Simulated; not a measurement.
# In₂BiSb and its competing phases

Theory: DFT PBE, scalar-relativistic, plane waves, PAW. Settings: cutoff 420 eV, Γ-centred meshes spaced at most about 0.3 Å⁻¹, and about 0.25 Å⁻¹ or finer for metals (2π included), Gaussian smearing. No spin polarisation.

The zero of energy is the elements' standard structures at the same level; no fitted shifts are applied.

These are static total energies at zero pressure. Spin–orbit coupling, which can matter for Bi and Sb, is left out.

The competitors are the elements and 12 reference phases of this chemical system (from databases or known types, among them Bi3Sb, BiSb, In2Bi, In2Sb, In3Bi, In3Sb, In4Bi, In5Bi3), relaxed at the same level; other known phases may be missing.

The candidate was reached from: Janus sheet of the CdP type. Only a and b repeat, and vacuum parts the sheet from its images along c.

```
In Sb Bi
1.0
     4.70338    0.00000    0.00000
    -2.35169    4.07324    0.00000
     0.00000    0.00000   32.18647
In Sb Bi
2 1 1
Direct
  0.33333 0.66667 0.32530
  0.66667 0.33333 0.26124
  0.33333 0.66667 0.22849
  0.66667 0.33333 0.36223
```

The lowest competing mixture at this composition:

```tsv
phase	space group	source	share of atoms	ΔE_f (eV/atom)
InBi	P4/nmm (No. 129)	Materials Project	0.5000	-0.006
InSb	F-43m (No. 216)	COD	0.5000	-0.128
```

**Question.** What are the hull's energy here, the candidate's formation energy and its margin?

**Answer.** The hull lies at -0.067 eV/atom, the weighted sum of the last column. The candidate has 0.069 eV/atom, which is 136 meV/atom above it. The rivals are bulk phases, so the margin includes the cost of making a free sheet. Whether it is a true minimum wasn't tested by phonons.
